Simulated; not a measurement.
Pa3Te

Level of theory: DFT, LDA, scalar-relativistic, collinear spin; plane waves to 420 eV with PAW datasets, Γ-centred 8×8×8 mesh, 0.05 eV Gaussian smearing. The datasets are the program's generated set soft_2.

```
Pa Te
1.0
     4.48749    0.00000    0.00000
     0.00000    4.48749    0.00000
     0.00000    0.00000    4.48749
Pa Te
3 1
Direct
  0.00000 0.50000 0.50000
  0.50000 0.00000 0.50000
  0.50000 0.50000 0.00000
  0.00000 0.00000 0.00000
```

The chain of runs began from a structure of the Materials Project database, expanded in volume; all values here are this work's own. Such entries can be computed or ordered models and not known phases.

Magnetic state: non-magnetic, site spin moments none.

The cell is relaxed to zero pressure at this level.

The cell has space group Pm-3m (read at 0.01 Å). In it the stress is 0.05, 0.05, 0.05, 0.00, 0.00, 0.00 GPa and the largest force component 0.000 eV/Å. Each change below starts from this cell, without further relaxation. Stress is in GPa, positive in compression, in the order xx, yy, zz, yz, xz, xy; energies are counted from the cell above and are free energies with the smearing's entropy, which match forces and stress in a metal.

What happens when atom 3 (Pa) is moved by 0.02 Å along y?

The energy changes by 2.0 meV per cell, and the force on it along the shift is -0.198 eV/Å (−F/u = 9.88 eV/Å²). Stress: 0.07, 0.06, 0.04, 0.00, 0.00, 0.00.
```
atom  Fx (eV/Å)      Fy     Fz
 Pa1      0.000   0.029  0.000
 Pa2      0.000   0.067  0.000
 Pa3      0.000  -0.198  0.000
 Te4      0.000   0.102  0.000
```
In a harmonic crystal the energy would rise by −½F·u = ½ × 9.88 × 0.02² eV = 2.0 meV, which matches.

What stress follows from an engineering strain of 2 % in zz, atoms carried along?

-1.85, -1.85, -3.43, 0.00, 0.00, 0.00 GPa; the energy changes by 19.5 meV per cell.
The change of the stress over the strain gives a clamped-atom stiffness of about 174 GPa for this component, a secant value that lies under the elastic constant in tension and over it in compression, by several per cent for each per cent of strain.
In a harmonic crystal the energy would rise by V(½Cε² − σ₀ε), with σ₀ the stress of the unstrained cell, = 19.1 meV, which matches.

No spin–orbit coupling, a notable omission for heavy elements. The starting moments died out; a magnetic state reached from other starts isn't excluded.

Timing: 3 timed runs behind this (inputs of 4 atoms) took 25 to 39 s of wall time each, on 4 threads (processor not recorded). Launch command: `dft run input.yaml --threads 4 --pin off --max-ram 4096MiB --backend cpu --events-out ev --progress --plain --runs-dir out`. The program was a development build.
